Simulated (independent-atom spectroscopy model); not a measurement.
Calculated: angle-resolved photoelectron peak ratio of a uniform film on a substrate, with effective attenuation lengths from TPP-2M inelastic mean free paths (nominal band gaps) corrected for elastic scattering by the single-scattering albedo, Dirac-Hartree-Slater cross sections, magic-angle geometry in the dipole approximation. Angles are from the surface normal. Film NiO (5.99 g/cm³) on Si (2.33 g/cm³), photon energy 1253.6 eV, peaks Ni 2p3/2 (film) and Si 2s (substrate).

Attenuation lengths: 0.745 nm for the film peak in the film, 1.71 nm for the substrate peak in the film and 2.33 nm in the substrate.

Task: The model is R = R∞·[1 − exp(−d/(L_f cos θ))]/exp(−d/(L_s cos θ)), with L_f and L_s the lengths of the film and substrate peaks in the film, and R∞ = 4.879 the ratio of the two bulk signals. How thick is the film?

```csv
emission angle (°),film/substrate ratio
0,6.46
10,6.57
20,6.91
30,7.55
40,8.65
45,9.48
50,10.6
55,12.2
```

Result: d = 1.0 nm. At normal emission 1 − exp(−d/L_f) = 0.739 and exp(−d/L_s) = 0.557, which gives R ≈ 6.46.
